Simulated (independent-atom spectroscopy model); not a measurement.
## X-ray reflectivity of Al₂O₃ / In₂O₃ / Si

Calculated: specular X-ray reflectivity by Parratt recursion with Névot-Croce roughness and Henke factors; no beam divergence or background; θ is the grazing angle of incidence, not 2θ. Photon energy 8047.8 eV; layers from the top.

| layer | density (g/cm³) | thickness (nm) | roughness of its top (nm) |
| --- | --- | --- | --- |
| Al₂O₃ | 3.41 | 13.8 | 0.42 |
| In₂O₃ | 6.56 | 19.7 | 0.82 |
| Si | 2.33 | substrate | 0.72 |

(θ (°), log₁₀ R): (0.080, 0.00), (0.110, 0.00), (0.140, -0.01), (0.170, -0.01), (0.200, -0.01), (0.230, -0.02), (0.260, -0.03), (0.290, -0.08), (0.320, -0.31), (0.350, -0.64), (0.380, -0.74), (0.410, -1.42), (0.440, -1.24), (0.470, -1.25), (0.500, -1.89), (0.530, -3.46), (0.560, -2.41), (0.590, -3.10), (0.620, -2.80), (0.650, -2.11), (0.680, -2.07), (0.710, -2.46), (0.740, -3.25), (0.770, -2.83), (0.800, -2.74), (0.830, -3.24), (0.860, -4.09), (0.890, -3.11), (0.920, -3.01), (0.950, -3.40), (0.980, -3.74), (1.010, -3.21), (1.040, -3.08), (1.070, -3.36), (1.100, -4.33), (1.130, -4.29), (1.160, -3.79), (1.190, -4.02), (1.220, -4.91), (1.250, -4.00)

The reflectivity stays below one half from 0.32° on. Away from its ends the grid shows 8 minima deeper than 0.02 in log₁₀ R, and log₁₀ R is -4.0 at 1.25°.
